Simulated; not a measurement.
Sr2CuO3

The computed numbers are results of PBE, scalar-relativistic (collinear spin) in a plane-wave PAW code at 420 eV, 12×12×12 k-mesh, Gaussian smearing of 0.05 eV. The datasets are the program's generated set soft_2.

```yaml
crystal:
  lattice:
    - [-1.77254, 1.98611, 6.33534]
    - [1.77254, -1.98611, 6.33534]
    - [1.77254, 1.98611, -6.33534]
  atoms:
    - { symbol: Sr, position: [0.14674, 0.64674, 0.50000] }
    - { symbol: Sr, position: [0.85326, 0.35326, 0.50000] }
    - { symbol: Cu, position: [0.50000, 0.00000, 0.50000] }
    - { symbol: O, position: [0.34525, 0.84525, 0.50000] }
    - { symbol: O, position: [0.65475, 0.15475, 0.50000] }
    - { symbol: O, position: [0.00000, 0.00000, 0.00000] }
```

The chain of runs began from a cell as deposited in COD, expanded in volume.

Magnetic state: weakly polarised, site spin moments Cu 0.08 μB.

The cell has space group Immm (read at 0.01 Å). In it the stress is 0.01, 0.01, 0.00, 0.00, 0.00, 0.00 GPa and the largest force component 0.000 eV/Å. Each change below starts from this cell, without further relaxation. Stress is in GPa, positive in compression, in the order xx, yy, zz, yz, xz, xy; energies are counted from the cell above and are free energies with the smearing's entropy, which match forces and stress in a metal.

Question: What happens when atom 1 (Sr) is moved by 0.08 Å along x?

Answer: The energy changes by 12.5 meV per cell, and the force on it along the shift is -0.314 eV/Å (−F/u = 3.92 eV/Å²). Stress: 0.10, 0.12, 0.11, 0.00, -0.22, 0.00.
| atom | Fx (eV/Å) | Fy | Fz |
| --- | --- | --- | --- |
| Sr1 | -0.314 | 0.000 | 0.020 |
| Sr2 | 0.039 | 0.000 | 0.003 |
| Cu3 | 0.063 | 0.000 | -0.006 |
| O4 | 0.023 | 0.000 | 0.004 |
| O5 | 0.070 | 0.000 | 0.000 |
| O6 | 0.118 | 0.000 | -0.022 |
In a harmonic crystal the energy would rise by −½F·u = ½ × 3.92 × 0.08² eV = 12.5 meV, which matches.

Question: What happens when atom 5 (O) is moved by 0.20 Å along z?

Answer: The energy changes by 187.7 meV per cell, and the force on it along the shift is -1.819 eV/Å (−F/u = 9.09 eV/Å²). Stress: 0.80, -1.66, 0.46, 0.00, 0.00, 0.00.
```
atom  Fx (eV/Å)     Fy      Fz
 Sr1      0.000  0.000   0.420
 Sr2      0.000  0.000   0.380
 Cu3      0.000  0.000   0.426
  O4      0.000  0.000   0.309
  O5      0.000  0.000  -1.819
  O6      0.000  0.000   0.283
```
In a harmonic crystal the energy would rise by −½F·u = ½ × 9.09 × 0.20² eV = 181.9 meV, close to the run's value; the rest is anharmonic or numerical.

Question: What stress follows from an engineering strain of 2 % in yy, atoms carried along?

Answer: -0.66, -3.52, -1.81, 0.00, 0.00, 0.00 GPa; the energy changes by 20.2 meV per cell.
```tsv
atom	Fx (eV/Å)	Fy	Fz
Sr1	0.000	0.000	-0.018
Sr2	0.000	0.000	0.018
Cu3	0.000	0.000	0.000
O4	0.000	0.000	0.101
O5	0.000	0.000	-0.101
O6	0.000	0.000	0.000
```
The change of the stress over the strain gives a clamped-atom stiffness of about 176 GPa for this component, a secant value that lies under the elastic constant in tension and over it in compression, by several per cent for each per cent of strain.
In a harmonic crystal the energy would rise by V(½Cε² − σ₀ε), with σ₀ the stress of the unstrained cell, = 19.6 meV, which matches.

Question: A single strain component, atoms carried along, gave the stress -2.88, -0.68, -0.89, 0.00, 0.00, 0.00. Which component, and about how large?

Answer: An engineering strain of 2 % in xx; the energy changes by 16.2 meV per cell.

The run wasn't fully tested for a lower electronic state. Site moments are of spin, integrated over atomic spheres. No antiparallel order was tried, and in such compounds it can hold moments and open a gap where a parallel start collapses.

Run times: 5 timed runs behind this (inputs of 6 atoms) took 63 s to 2.7 min of wall time each (median 80 s), on 4 threads of Arm Neoverse V1. Launch command: `dft run input.yaml --threads 4 --pin off --max-ram 7168MiB --backend cpu --events-out ev --progress --plain --runs-dir out`. The hosts were shared with other jobs. The program was a development build.
